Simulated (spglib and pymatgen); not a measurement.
The cell below is in an arbitrary setting: basis, origin, orientation and order of atoms are not standard.

```cif
data_Ga2Se4Zn
_chemical_formula_sum 'Ga2 Se4 Zn1'
_space_group_name_H-M_alt 'P 1'
_space_group_IT_number 1
_cell_length_a 10.95322
_cell_length_b 6.74228
_cell_length_c 6.74228
_cell_angle_alpha 131.284
_cell_angle_beta 35.681
_cell_angle_gamma 144.319
loop_
_space_group_symop_operation_xyz
  'x, y, z'
loop_
_atom_site_label
_atom_site_type_symbol
_atom_site_fract_x
_atom_site_fract_y
_atom_site_fract_z
_atom_site_occupancy
Ga1 Ga 0.23325 0.79774 0.68380 1
Ga2 Ga 0.98325 0.29774 0.18380 1
Se1 Se 0.61538 0.80481 0.16225 1
Se2 Se 0.08676 0.79067 0.20535 1
Se3 Se 0.85819 0.27619 0.67673 1
Se4 Se 0.37267 0.31929 0.69087 1
Zn1 Zn 0.48325 0.29774 0.18380 1
```

Q: Determine the space group and list the independent atoms.

A: Tetragonal, point group -4, Pearson symbol tI14; the primitive cell holds 7 atoms. Sites, in one of the equivalent choices of origin:

Space group I-4 (No. 82); a = b = 5.561 Å, c = 10.953 Å, α = β = γ = 90.00°

| atom | site | symmetry | x | y | z |
|---|---|---|---|---|---|
| Zn | 2b | -4.. | 0.0000 | 0.0000 | 0.5000 |
| Ga | 2d | -4.. | 0.5000 | 0.0000 | 0.2500 |
| Ga | 2a | -4.. | 0.0000 | 0.0000 | 0.0000 |
| Se | 8g | 1 | 0.2357 | 0.2572 | 0.1322 |

The structure is the DFT-relaxed one (GGA, GGA+U or r2SCAN) of Materials Project entry mp-15776. Worked out with spglib and pymatgen to 0.01 Å.
